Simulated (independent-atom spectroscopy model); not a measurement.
# X-ray reflectivity of Hf / Ir / La₂O₃ / InSb / Al₂O₃

Calculated: specular X-ray reflectivity by Parratt recursion with Névot-Croce roughness and Henke factors; no beam divergence or background; θ is the grazing angle of incidence, not 2θ. Photon energy 17479.3 eV; layers from the top.

```tsv
layer	density (g/cm³)	thickness (nm)	roughness of its top (nm)
Hf	12.88	25.6	0.65
Ir	20.4	41.1	0.37
La₂O₃	5.56	2.96	0.14
InSb	5.5	5.5	0.46
Al₂O₃	3.95	substrate	0.24
```

(θ (°), log₁₀ R): (0.060, -0.02), (0.070, -0.03), (0.080, -0.03), (0.090, -0.04), (0.100, -0.04), (0.110, -0.05), (0.120, -0.05), (0.130, -0.06), (0.140, -0.07), (0.150, -0.08), (0.160, -0.09), (0.170, -0.10), (0.180, -0.12), (0.190, -0.15), (0.200, -0.20), (0.210, -0.29), (0.220, -0.53), (0.230, -0.63), (0.240, -0.69), (0.250, -1.57), (0.260, -1.08), (0.270, -0.85), (0.280, -1.16), (0.290, -2.00), (0.300, -1.94), (0.310, -1.51), (0.320, -1.38), (0.330, -1.61), (0.340, -1.89), (0.350, -2.91), (0.360, -2.26), (0.370, -2.09), (0.380, -1.79), (0.390, -1.98), (0.400, -2.29), (0.410, -2.55), (0.420, -3.46), (0.430, -2.44), (0.440, -2.54), (0.450, -2.23), (0.460, -2.26), (0.470, -3.01), (0.480, -2.94), (0.490, -4.09), (0.500, -2.82), (0.510, -2.59), (0.520, -2.97), (0.530, -2.60), (0.540, -2.75), (0.550, -4.65)

The reflectivity stays below one half from 0.22° on. Away from its ends the grid shows 8 minima deeper than 0.02 in log₁₀ R, and log₁₀ R is -4.7 at 0.55°. Above the critical angle this step would barely resolve the fastest fringes.
